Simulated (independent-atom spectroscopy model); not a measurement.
X-ray reflectivity of MgO / SiC

Simulated: specular X-ray reflectivity by Parratt recursion with Névot-Croce roughness and Henke factors; no beam divergence or background; θ is the grazing angle of incidence, not 2θ. Photon energy 8047.8 eV; layers from the top.

```
layer  density (g/cm³)  thickness (nm)  roughness of its top (nm)
  MgO             3.35            14.2                        0.9
  SiC             3.21       substrate                       0.72
```

(θ (°), log₁₀ R): (0.100, 0.00), (0.150, -0.01), (0.200, -0.01), (0.250, -0.03), (0.300, -0.84), (0.350, -1.40), (0.400, -1.81), (0.450, -2.07), (0.500, -2.28), (0.550, -2.51), (0.600, -2.76), (0.650, -2.99), (0.700, -3.17), (0.750, -3.31), (0.800, -3.46), (0.850, -3.64), (0.900, -3.84), (0.950, -4.04), (1.000, -4.19), (1.050, -4.31), (1.100, -4.44), (1.150, -4.61), (1.200, -4.81), (1.250, -5.01), (1.300, -5.16), (1.350, -5.27), (1.400, -5.39), (1.450, -5.56), (1.500, -5.78), (1.550, -6.00), (1.600, -6.16), (1.650, -6.27), (1.700, -6.39), (1.750, -6.56), (1.800, -6.80), (1.850, -7.05), (1.900, -7.24), (1.950, -7.34), (2.000, -7.45), (2.050, -7.62), (2.100, -7.88), (2.150, -8.19), (2.200, -8.42), (2.250, -8.51), (2.300, -8.59), (2.350, -8.75)

The reflectivity stays below one half from 0.3° on. Away from its ends the grid shows no minima deeper than 0.02 in log₁₀ R, and log₁₀ R is -8.8 at 2.35°.
